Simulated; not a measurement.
# How far is this As₂O₅ from the hull?

These are results of DFT PBE, scalar-relativistic, plane waves, PAW, not measurements. Settings: cutoff 420 eV, Γ-centred meshes spaced at most about 0.3 Å⁻¹ (2π included), Gaussian smearing. No spin polarisation.

Formation energies are uncorrected and refer to the elements' standard structures at the same level (O₂ as a molecule).

These are static total energies at zero pressure. No dispersion correction is applied, so the spacing and binding between layers, chains or molecules are poorly described (P6mm), and this can change margins and order among such cells. The reference form of As is held partly by dispersion forces, which this level lacks.

The competitors are the elements and 3 reference phases of this chemical system (from databases or known types: As2O3, As2O5, AsO2), relaxed at the same level; other known phases may be missing.

The candidate was reached from: 5-connected net, bridging atoms on its edges, bridges bent.

```cif
data_structure
_symmetry_space_group_name_H-M 'P6mm'
_symmetry_Int_Tables_number 183
_cell_length_a 5.3990
_cell_length_b 5.3990
_cell_length_c 5.4234
_cell_angle_alpha 90.000
_cell_angle_beta 90.000
_cell_angle_gamma 120.000
_cell_volume 136.91
loop_
_atom_site_label
_atom_site_type_symbol
_atom_site_symmetry_multiplicity
_atom_site_Wyckoff_symbol
_atom_site_fract_x
_atom_site_fract_y
_atom_site_fract_z
_atom_site_occupancy
As1 As 2 b 0.33333 0.66667 0.57625 1
O1 O 2 b 0.33333 0.66667 0.87345 1
O2 O 3 c 0.00000 0.50000 0.41541 1
```

Task: Where does it stand against these competitors?

Result: Not the lowest form: another structure of the same formula lies lower. Its formation energy is -0.918 eV/atom. The lowest competing phase at this composition is this:

| phase | space group | source | share of atoms | ΔE_f (eV/atom) |
| --- | --- | --- | --- | --- |
| As2O5 | P4_12_12 (No. 92) | COD | 1.0000 | -1.054 |

The candidate lies 136 meV/atom above this phase. The candidate matches no cell in the subsets of the Crystallography Open Database and the Materials Project at hand. It is metastable at best. Whether it is a true minimum wasn't tested by phonons.
